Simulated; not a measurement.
Clean, relaxed (010) surface of TiAl2, space group Cmmm (No. 65) (top face towards +c; atoms held fixed, by place in the list: 1, 2, 3, 4):

```yaml
crystal:
  lattice:
    - [3.93327, 0.00000, 0.00000]
    - [0.00000, 4.00775, 0.00000]
    - [0.00000, 0.00000, 25.35836]
  atoms:
    - { symbol: Ti, position: [0.50000, 0.00000, 0.33520] }
    - { symbol: Al, position: [0.00000, 0.50000, 0.34329] }
    - { symbol: Al, position: [0.50000, 0.50000, 0.41716] }
    - { symbol: Ti, position: [0.00000, 0.00000, 0.42525] }
    - { symbol: Al, position: [0.50000, 0.00000, 0.50130] }
    - { symbol: Al, position: [0.00000, 0.50000, 0.50115] }
    - { symbol: Ti, position: [0.00000, 0.00000, 0.57751] }
    - { symbol: Al, position: [0.50000, 0.50000, 0.58541] }
    - { symbol: Al, position: [0.00000, 0.50000, 0.66061] }
    - { symbol: Ti, position: [0.50000, 0.00000, 0.66128] }
```

All numbers below come from DFT PBE, scalar-relativistic, plane waves, PAW. Settings: cutoff 420 eV, Γ-centred mesh 7×7×1 on the computed 10-atom cell, Gaussian smearing of 0.10 eV; no spin polarisation. A dipole correction removes the field between periodic images along c.

H (atom) is adsorbed on the top face, one adsorbate per 15.8 Å², and relaxed from 3 starting sites (fractions of a and b). The adsorption energy is E(slab + adsorbate) − E(slab) − E(free adsorbate, spin-polarised where open-shell). Heights count from the highest slab atom after relaxation. Δφ is the top face's. Δp counts per cell along +c. Bonded neighbours lie within 1.25 times the sum of covalent radii (1.35 for H) and, on that scale, within 12 % of the closest. With the adsorbate the cell is lengthened along c to keep the vacuum.

```
                         start ends at E_ads (eV) height (Å) shortest contact  Δφ (eV)  Δp (e·Å)
      top (Ti) at (0.50, 0.00) (0.50, 0.00), 1 bonded neighbour (Ti)       -1.72        1.73       H–Ti 1.73 Å    +2.52    -0.217
bridge (Ti-Al) at (0.25, 0.75) (0.00, 0.93), 2 bonded neighbours (Ti)       -2.47        0.78       H–Al 1.97 Å    -0.17    +0.019
      top (Al) at (0.00, 0.50) (0.00, 0.50), 1 bonded neighbour (Al)       -1.85        1.50       H–Al 1.65 Å    -0.34    +0.029
```

Among the sites tried, the lowest end comes from the bridge (Ti-Al) at (0.25, 0.75) start; other sites may lie lower.

Each end is the local minimum or symmetric point that its start leads to.

The adsorbed runs have no spin polarisation, so weakly bound open-shell ends lie too high.

Wall-clock times, where recorded: PBE single point, 23 s on one thread; PBE relaxation (4 runs, 10 to 11 atoms), 57 s to 4 min each on 2 threads; PBE cell relaxation (6 atoms), 4.3 min on one thread. They ran on various Arm Neoverse and Intel Xeon processors (where recorded). Launch command of the longest: `dft run input.yaml --threads 1 --pin off --max-ram 2560MiB --backend cpu --events-out ev --progress --plain --runs-dir out`. This isn't a like-for-like benchmark. Some hosts were shared with other jobs. The program was a development build.
